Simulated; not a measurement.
ZrSi₂:
```cif
data_Si4Zr2
_chemical_formula_sum 'Si4 Zr2'
_space_group_name_H-M_alt 'P 1'
_space_group_IT_number 1
_cell_length_a 7.65753
_cell_length_b 7.65753
_cell_length_c 3.66473
_cell_angle_alpha 90.000
_cell_angle_beta 90.000
_cell_angle_gamma 152.116
loop_
_space_group_symop_operation_xyz
  'x, y, z'
loop_
_atom_site_label
_atom_site_type_symbol
_atom_site_fract_x
_atom_site_fract_y
_atom_site_fract_z
_atom_site_occupancy
Si1 Si 0.94827 0.05173 0.75000 1
Si2 Si 0.05173 0.94827 0.25000 1
Si3 Si 0.24979 0.75021 0.75000 1
Si4 Si 0.75021 0.24979 0.25000 1
Zr1 Zr 0.60585 0.39415 0.75000 1
Zr2 Zr 0.39415 0.60585 0.25000 1
```

Relaxed with r²SCAN.

Q: Decompose the optical modes at the zone centre into irreducible representations, and say which are infrared and Raman allowed.

A: Point group mmm: Γ_opt = 3Ag + 3B1g + 2B1u + 2B2u + 3B3g + 2B3u. Infrared: B1u, B2u, B3u. Raman: Ag, B1g, B3g.

Q: Assign frequencies (DFPT, DFT-r²SCAN with PAW potentials).

A: B1g 155, B3g 156, B3u 189, B1u 193, B2u 216, Ag 216, B1g 255, B3g 268, Ag 292, B2u 316, B1u 328, B1g 332, B3u 335, Ag 339, B3g 451 cm⁻¹.

Subscripts of B labels follow the axes of the standard setting.

Space group Cmcm. The cell was relaxed with r²SCAN under the symmetry of its start; of distortions, only those at the zone centre were tested. The run is not spin-polarised. As this level gives no gap, phonon frequencies hold no LO–TO term and depend on the k-mesh and smearing (Fermi–Dirac, 0.1 eV here).

Potentials: the later of the program's two PAW sets.
